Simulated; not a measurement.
FeS$_{2}$ in space group Pa-3 (No. 205; Fe on 4a, S on 8c) at seven volumes, r²SCAN (plane waves, PAW), atoms relaxed at each in a fixed cubic cell. One row is withheld.

```json
[
 {"V (Å³/atom)": "11.960", "P (GPa)": "18.44", "gap on the k-mesh (eV)": "0.75"},
 {"V (Å³/atom)": "12.354", "P (GPa)": "11.18", "gap on the k-mesh (eV)": "0.81"},
 {"V (Å³/atom)": "12.748", "P (GPa)": "?", "gap on the k-mesh (eV)": "?"},
 {"V (Å³/atom)": "13.143", "P (GPa)": "0.01", "gap on the k-mesh (eV)": "0.92"},
 {"V (Å³/atom)": "13.537", "P (GPa)": "-4.26", "gap on the k-mesh (eV)": "0.99"},
 {"V (Å³/atom)": "13.931", "P (GPa)": "-7.83", "gap on the k-mesh (eV)": "1.05"},
 {"V (Å³/atom)": "14.326", "P (GPa)": "-10.80", "gap on the k-mesh (eV)": "1.12"}
]
```

Fit the shown pressures and predict the withheld one.

P = (3/2)B₀(x^(7/2) − x^(5/2))[1 + (3/4)(B′ − 4)(x − 1)] with x = (V₀/V)^(2/3). Least squares on the six rows gives V₀ = 13.143 Å³/atom, B₀ = 155 GPa, B′ = 4.92. At V = 12.748, x = 1.0206 and P = 5.10 GPa. The run itself gave 5.10 GPa.

Do the same for the gap.

A parabola in y = ln(V/V₀) gives E_g = 0.92 + (2.1)y + (2)y² eV; at y = -0.0305 that is 0.86 eV. The run gave 0.86 eV.

The r²SCAN relaxation kept the symmetry of its start. The workflow began spin-polarised and lost its moments.

Potentials: the later of the program's two PAW sets.
